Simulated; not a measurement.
CsI (CsCl type, space group No. 221) at seven volumes, the unnamed program at the PBE level (PAW), scaled uniformly. One row is withheld.

```json
[
 {"V (Å³/atom)": "46.230", "P (GPa)": "1.18", "gap on the k-mesh (eV)": "3.99"},
 {"V (Å³/atom)": "47.754", "P (GPa)": "0.72", "gap on the k-mesh (eV)": "3.88"},
 {"V (Å³/atom)": "49.278", "P (GPa)": "0.33", "gap on the k-mesh (eV)": "3.78"},
 {"V (Å³/atom)": "50.803", "P (GPa)": "0.00", "gap on the k-mesh (eV)": "3.69"},
 {"V (Å³/atom)": "52.327", "P (GPa)": "?", "gap on the k-mesh (eV)": "?"},
 {"V (Å³/atom)": "53.851", "P (GPa)": "-0.50", "gap on the k-mesh (eV)": "3.52"},
 {"V (Å³/atom)": "55.375", "P (GPa)": "-0.68", "gap on the k-mesh (eV)": "3.45"}
]
```

### Question
Fit the shown pressures and predict the withheld one.

### Answer
P = (3/2)B₀(x^(7/2) − x^(5/2))[1 + (3/4)(B′ − 4)(x − 1)] with x = (V₀/V)^(2/3). Least squares on the six rows gives V₀ = 50.817 Å³/atom, B₀ = 9.9 GPa, B′ = 5.00. At V = 52.327, x = 0.9807 and P = -0.27 GPa. The run itself gave -0.27 GPa.

### Question
Do the same for the gap.

### Answer
A parabola in y = ln(V/V₀) gives E_g = 3.69 + (-3.0)y + (2)y² eV; at y = 0.0293 that is 3.60 eV. The run gave 3.60 eV.

Space group Pm-3m (CsCl type). The PBE relaxation kept the symmetry of its start. Spin–orbit coupling is left out wherever it is not named.

Potentials: the later of the program's two PAW sets.
